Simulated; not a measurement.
Geometry optimisation: input, command and trajectory.

```yaml
crystal:
  lattice:
    - [2.2470179613, 1.2973164248, 3.5764089536]
    - [-2.2470179613, 1.2973164248, 3.5764089536]
    - [0.0, -2.5946328496, 3.5764089536]
  atoms:
    - { symbol: Mg, position: [0.0, 0.0, 0.0] }
    - { symbol: Mg, position: [0.5, 0.5, 0.5] }
    - { symbol: H, position: [0.24013, 0.24013, 0.24013] }
    - { symbol: H, position: [0.75987, 0.75987, 0.75987] }
    - { symbol: O, position: [0.0, 0.0, 0.5] }
    - { symbol: O, position: [0.5, 0.0, 0.0] }
    - { symbol: O, position: [0.0, 0.5, 0.0] }
basis:
  ecutwfc: 420
kpoints:
  mp_grid: { grid: [6, 6, 6] }
hamiltonian:
  xc: pbe
scf:
  occupations: { method: gaussian, width: 0.1 }
  lower_state_search: "off"
output:
  forces: true
  stress: true
  eigenvalues: true
relax:
  adjacent_minimum: "off"
  f_tol: 0.04
  max_steps: 70
  cell: { stress_tol: 0.4 }
```

```bash
dft run input.yaml --threads 1 --pin off --max-ram 2560MiB --backend cpu --events-out ev --progress --plain --runs-dir out
```

The calculation used DFT PBE, scalar-relativistic, plane waves, PAW.

Of 9 frames 9 are shown, positions in Å and forces in eV/Å; the SCF threshold varies from step to step. Steps run on the plane waves of an earlier cell, with a Pulay correction in the pressure. The basis is chosen afresh for the last frame, the zero of the energies, and at times for earlier ones too; energy and pressure step there, also at an unchanged geometry. Here that happened at step 7 (-7 meV/atom, 1.0 GPa); the frames before carry an error of that size.

```xyz
7
Lattice="2.2470 1.2973 3.5764 -2.2470 1.2973 3.5764 0.0000 -2.5946 3.5764" Properties=species:S:1:pos:R:3:forces:R:3 pbc="T T T" step=1 free_energy_over_end_meV_per_atom=545.56 pressure_GPa=7.77
Mg    0.0000    0.0000    0.0000    0.0000    0.0000    0.0000
Mg    0.0000    0.0000    5.3646    0.0000    0.0000    0.0000
H     0.0000    0.0000    2.5764    0.0000    0.0000   -2.6961
H     0.0000    0.0000    8.1528    0.0000    0.0000    2.6961
O     0.0000   -1.2973    1.7882    0.0000    0.0000    0.0000
O     1.1235    0.6487    1.7882    0.0000    0.0000    0.0000
O    -1.1235    0.6487    1.7882    0.0000    0.0000    0.0000
7
Lattice="2.3481 1.3557 3.4019 -2.3481 1.3557 3.4019 0.0000 -2.7114 3.4019" Properties=species:S:1:pos:R:3:forces:R:3 pbc="T T T" step=2 free_energy_over_end_meV_per_atom=226.55 pressure_GPa=-0.56
Mg    0.0000    0.0000    0.0000    0.0000    0.0000    0.0000
Mg    0.0000    0.0000    5.1029    0.0000    0.0000    0.0000
H     0.0000    0.0000    2.2851    0.0000    0.0000   -2.5870
H     0.0000    0.0000    7.9206    0.0000    0.0000    2.5870
O     0.0000   -1.3557    1.7010    0.0000    0.0000    0.0000
O     1.1741    0.6779    1.7010    0.0000    0.0000    0.0000
O    -1.1741    0.6779    1.7010    0.0000    0.0000    0.0000
7
Lattice="2.3902 1.3800 3.2298 -2.3902 1.3800 3.2298 0.0000 -2.7600 3.2298" Properties=species:S:1:pos:R:3:forces:R:3 pbc="T T T" step=3 free_energy_over_end_meV_per_atom=53.21 pressure_GPa=-1.30
Mg    0.0000    0.0000    0.0000    0.0000    0.0000    0.0000
Mg    0.0000    0.0000    4.8446    0.0000    0.0000    0.0000
H     0.0000    0.0000    2.0121    0.0000    0.0000   -1.2784
H     0.0000    0.0000    7.6772    0.0000    0.0000    1.2784
O     0.0000   -1.3800    1.6149    0.0000    0.0000    0.0000
O     1.1951    0.6900    1.6149    0.0000    0.0000    0.0000
O    -1.1951    0.6900    1.6149    0.0000    0.0000    0.0000
7
Lattice="2.4167 1.3953 3.0550 -2.4167 1.3953 3.0550 0.0000 -2.7906 3.0550" Properties=species:S:1:pos:R:3:forces:R:3 pbc="T T T" step=4 free_energy_over_end_meV_per_atom=8.41 pressure_GPa=0.66
Mg    0.0000    0.0000    0.0000    0.0000    0.0000    0.0000
Mg    0.0000    0.0000    4.5824    0.0000    0.0000    0.0000
H     0.0000    0.0000    1.8087    0.0000    0.0000    0.2034
H     0.0000    0.0000    7.3562    0.0000    0.0000   -0.2034
O     0.0000   -1.3953    1.5275    0.0000    0.0000    0.0000
O     1.2084    0.6976    1.5275    0.0000    0.0000    0.0000
O    -1.2084    0.6976    1.5275    0.0000    0.0000    0.0000
7
Lattice="2.4194 1.3968 3.0250 -2.4194 1.3968 3.0250 0.0000 -2.7937 3.0250" Properties=species:S:1:pos:R:3:forces:R:3 pbc="T T T" step=5 free_energy_over_end_meV_per_atom=7.31 pressure_GPa=0.95
Mg    0.0000    0.0000    0.0000    0.0000    0.0000    0.0000
Mg    0.0000    0.0000    4.5375    0.0000    0.0000    0.0000
H     0.0000    0.0000    1.8153    0.0000    0.0000    0.0081
H     0.0000    0.0000    7.2597    0.0000    0.0000   -0.0081
O     0.0000   -1.3968    1.5125    0.0000    0.0000    0.0000
O     1.2097    0.6984    1.5125    0.0000    0.0000    0.0000
O    -1.2097    0.6984    1.5125    0.0000    0.0000    0.0000
7
Lattice="2.4246 1.3999 3.0286 -2.4246 1.3999 3.0286 0.0000 -2.7997 3.0286" Properties=species:S:1:pos:R:3:forces:R:3 pbc="T T T" step=6 free_energy_over_end_meV_per_atom=7.32 pressure_GPa=0.14
Mg    0.0000    0.0000    0.0000    0.0000    0.0000    0.0000
Mg    0.0000    0.0000    4.5428    0.0000    0.0000    0.0000
H     0.0000    0.0000    1.8181    0.0000    0.0000   -0.0038
H     0.0000    0.0000    7.2676    0.0000    0.0000    0.0038
O     0.0000   -1.3999    1.5143    0.0000    0.0000    0.0000
O     1.2123    0.6999    1.5143    0.0000    0.0000    0.0000
O    -1.2123    0.6999    1.5143    0.0000    0.0000    0.0000
7
Lattice="2.4246 1.3999 3.0286 -2.4246 1.3999 3.0286 0.0000 -2.7997 3.0286" Properties=species:S:1:pos:R:3:forces:R:3 pbc="T T T" step=7 free_energy_over_end_meV_per_atom=0.52 pressure_GPa=1.16
Mg    0.0000    0.0000    0.0000    0.0000    0.0000    0.0000
Mg    0.0000    0.0000    4.5428    0.0000    0.0000    0.0000
H     0.0000    0.0000    1.8181    0.0000    0.0000    0.0042
H     0.0000    0.0000    7.2676    0.0000    0.0000   -0.0042
O     0.0000   -1.3999    1.5143    0.0000    0.0000    0.0000
O     1.2123    0.6999    1.5143    0.0000    0.0000    0.0000
O    -1.2123    0.6999    1.5143    0.0000    0.0000    0.0000
7
Lattice="2.4363 1.4066 3.0179 -2.4363 1.4066 3.0179 0.0000 -2.8132 3.0179" Properties=species:S:1:pos:R:3:forces:R:3 pbc="T T T" step=8 free_energy_over_end_meV_per_atom=0.21 pressure_GPa=0.04
Mg    0.0000    0.0000    0.0000    0.0000    0.0000    0.0000
Mg    0.0000    0.0000    4.5269    0.0000    0.0000    0.0000
H     0.0000    0.0000    1.8162    0.0000    0.0000    0.0009
H     0.0000    0.0000    7.2376    0.0000    0.0000   -0.0009
O     0.0000   -1.4066    1.5090    0.0000    0.0000    0.0000
O     1.2182    0.7033    1.5090    0.0000    0.0000    0.0000
O    -1.2182    0.7033    1.5090    0.0000    0.0000    0.0000
7
Lattice="2.4363 1.4066 3.0179 -2.4363 1.4066 3.0179 0.0000 -2.8132 3.0179" Properties=species:S:1:pos:R:3:forces:R:3 pbc="T T T" step=9 free_energy_over_end_meV_per_atom=0.00 pressure_GPa=0.09
Mg    0.0000    0.0000    0.0000    0.0000    0.0000    0.0000
Mg    0.0000    0.0000    4.5269    0.0000    0.0000    0.0000
H     0.0000    0.0000    1.8162    0.0000    0.0000    0.0012
H     0.0000    0.0000    7.2376    0.0000    0.0000   -0.0012
O     0.0000   -1.4066    1.5090    0.0000    0.0000    0.0000
O     1.2182    0.7033    1.5090    0.0000    0.0000    0.0000
O    -1.2182    0.7033    1.5090    0.0000    0.0000    0.0000
```

The start puts this composition into another compound's structure type, which needn't suit it. At the end the space group is R-3m (tolerance 0.05 Å).

Time: 29 s on 1 thread of Arm Neoverse V1, with other jobs on the host, peak memory 0.34 GiB.

The k mesh is coarse.